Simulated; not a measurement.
ThAs, relaxed from a CuPt-type start to space group Fm-3m (read at 0.02 Å)

The computed numbers are results of PBEsol, scalar-relativistic (no spin polarisation) in a plane-wave PAW code at 420 eV, Γ-centred 10×10×10 mesh, 0.05 eV Gaussian smearing. The datasets are the program's generated set soft_2.

```
Th As
1.0
     2.09993    1.21239    3.43724
    -2.09993    1.21239    3.43724
     0.00000   -2.42478    3.43724
Th As
1 1
Cartesian
  0.0000 0.0000 5.1559
  0.0000 0.0000 0.0000
```

This is a trial structure: such lanthanide and actinide compounds mostly take the rock-salt structure.

The cell above was scaled in volume, and shape and atoms were relaxed at each volume within its symmetry. Energies are counted from the cell above.

Cell and atoms are those of this level's equilibrium.

```
V (Å³/atom)  ΔE (meV/atom)  P (GPa)
      25.20           15.3      4.9
      25.73              ?        ?
      26.25            0.0      0.0
      26.78            3.5     -2.1
      27.30           13.3     -3.9
```

Task: Fill in the withheld row.

Result: ΔE (meV/atom): 3.7, P (GPa): 2.3.

Task: What do the points give for the equilibrium volume, the bulk modulus and its pressure derivative (third-order Birch–Murnaghan)?

Result: V0 = 26.25 Å³/atom, B0 = 109 GPa, B0′ = 4.4.

B0·V0 = 108.8 GPa × 26.25 Å³ = 17.82 eV/atom sets the scale: near the minimum ΔE ≈ ½ B0 V0 x², with x = V/V0 − 1, and a pressure of 1.1 GPa squeezes the volume by about 1 %. At the ends of the curve: x = −4.0 % predicts 14.2 meV/atom and the run gives 15.3; x = +4.0 % predicts 14.3 meV/atom and the run gives 13.3. Compression costs more and expansion less than the parabola says, since the crystal stiffens as it shrinks; B0′ measures that.

Spin–orbit coupling, which matters for such heavy elements, is left out. The cell is a metal with an odd number of electrons, and spin polarisation wasn't tried.

Wall time of the runs with 2 atoms in the input, where recorded: PBEsol fixed-volume relaxation (4 runs), 4 to 4.7 s each; PBEsol single point, 8.3 s. They ran on 4 threads (processor not recorded). Launch command: `dft run input.yaml --threads 4 --pin off --max-ram 4096MiB --backend cpu --events-out ev --progress --plain --runs-dir out`. Each time covers all that its run computed. The program was a development build.
